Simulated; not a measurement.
Input and command of a plane-wave DFT calculation:

```yaml
crystal:
  lattice:
    - [4.0298045926, 0.0, 0.0]
    - [-2.0149022963, 3.4899131495, 0.0]
    - [0.0, 0.0, 4.9757779666]
  atoms:
    - { symbol: Li, position: [0.0, 0.0, 0.0] }
    - { symbol: Si, position: [0.3333333333, 0.6666666667, 0.6617548692] }
    - { symbol: Si, position: [0.6666666667, 0.3333333333, 0.3382451308] }
    - { symbol: Rh, position: [0.3333333333, 0.6666666667, 0.1832059321] }
    - { symbol: Rh, position: [0.6666666667, 0.3333333333, 0.8167940679] }
basis:
  ecutwfc: 420
kpoints:
  mp_grid: { grid: [12, 12, 8] }
hamiltonian:
  xc: pbe
scf:
  occupations: { method: gaussian, width: 0.1 }
output:
  forces: true
  stress: true
  eigenvalues: true
relax:
  adjacent_minimum: "off"
  f_tol: 0.01
  max_steps: 80
  cell: { stress_tol: 0.05 }
```

```bash
dft run input.yaml --threads 1 --pin off --max-ram 2560MiB --backend cpu --events-out ev --progress --plain --runs-dir out
```

Processor: Arm Neoverse V1, 1 thread, on a host shared with other jobs.

How long does it run, and how much memory does it take?

About 57 s on 1 thread of Arm Neoverse V1, on a shared host, peak memory 0.49 GiB. It solves 28 bands at 131 k points (the mesh reduced by symmetry) with about 1385 plane waves (on the last cell), in 25 SCF iterations over 4 ionic steps.
